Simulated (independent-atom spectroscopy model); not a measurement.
# Ion backscattering of CfCl₃

Material: CfCl₃, density 6.1 g/cm³ (from a cell in the Crystallography Open Database). Calculated for a thin film: kinematic factor at the mean atomic weight, Rutherford cross section in the laboratory frame with L'Ecuyer screening, area = atoms × cross section. Energy loss, isotope splitting and nuclear resonances are left out, resolution is ideal, and atoms about as light as the ion give no peak.

Input settings:

```yaml
task: "rbs"
elements: ["Cf", "Cl"]
counts: [1, 3]
density: 6.1   # g/cm^3
ion: "He"
ion_energy: 1.5   # MeV
scattering_angle: 165   # deg
```

Conditions: 1.5 MeV ⁴He ions, scattering angle 165°.

```
energy (keV)  assignment  relative intensity  kinematic factor  cross section (b/sr)
         960          Cl                 9.1            0.6403                 0.670
        1409          Cf               100.0            0.9392                  22.2
```

Problem. How do the shares of the listed intensity compare with the atomic fractions?

Solution. Cf: 91.7 % of the intensity, 25.0 % of the atoms; Cl: 8.3 % of the intensity, 75.0 % of the atoms. The Rutherford cross section grows roughly as Z².
